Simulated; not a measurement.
## Property card for two-dimensional SrZr₂O₅

SrZr2O5:
```yaml
crystal:
  lattice:
    - [4.10239, 0.00000, 0.00000]
    - [0.00000, 4.10239, 0.00000]
    - [0.00000, 0.00000, 34.00000]
  atoms:
    - { symbol: Zr, position: [0.00000, 0.00000, 0.44171] }
    - { symbol: O, position: [0.50000, 0.00000, 0.44227] }
    - { symbol: O, position: [0.00000, 0.50000, 0.44227] }
    - { symbol: Sr, position: [0.50000, 0.50000, 0.50000] }
    - { symbol: O, position: [0.00000, 0.00000, 0.50000] }
    - { symbol: Zr, position: [0.00000, 0.00000, 0.55829] }
    - { symbol: O, position: [0.50000, 0.00000, 0.55773] }
    - { symbol: O, position: [0.00000, 0.50000, 0.55773] }
```
The layer is periodic in x and y and isolated along z.

Method: r²SCAN+D4 (plane waves, PAW). Lattice and atoms are relaxed at this level; other levels are named.

Structure:

```
Item                                         Value
-------------------------------------  -----------
In-plane lattice                       a = 4.102 Å
Distance between the outermost nuclei       3.96 Å
```

Electronic structure:

```
Item                                                                               Value
--------------------------------------------------------------------  ------------------
Band gap                                                              3.18 eV (indirect)
Valence-band maximum                                                                at M
Conduction-band minimum                                                             at Γ
Ionisation potential (Kohn–Sham)                                                 4.35 eV
Electron affinity (Kohn–Sham)                                                    1.17 eV
Electron effective mass, in the valley at Γ                                       1.1 mₑ
Hole effective mass, in the valley at M                                           1.0 mₑ
Electron effective mass with spin–orbit coupling, in the valley at Γ              1.1 mₑ
Hole effective mass with spin–orbit coupling, in the valley at M                  1.0 mₑ
Gap with spin–orbit coupling                                                     3.18 eV
HSE06 gap on the r²SCAN+D4 cell                                                  3.85 eV
HSE06 ionisation potential                                                       5.01 eV
```

Charges:

```
Quantity                                       Result
-------------  --------------------------------------
Bader charges  Zr +2.63, O -1.39 to -1.33, Sr +1.64 e
```

Space group P4/mmm (perovskite (001) sheet AB2X5). The layer was typed in or built on a layer type; whether it exists free-standing was not checked. The r²SCAN+D4 relaxation kept the symmetry of its start; its stability against distortions is not shown here. The run is not spin-polarised. Spin–orbit coupling is left out wherever it is not named.

Potentials: the later of the program's two PAW sets.
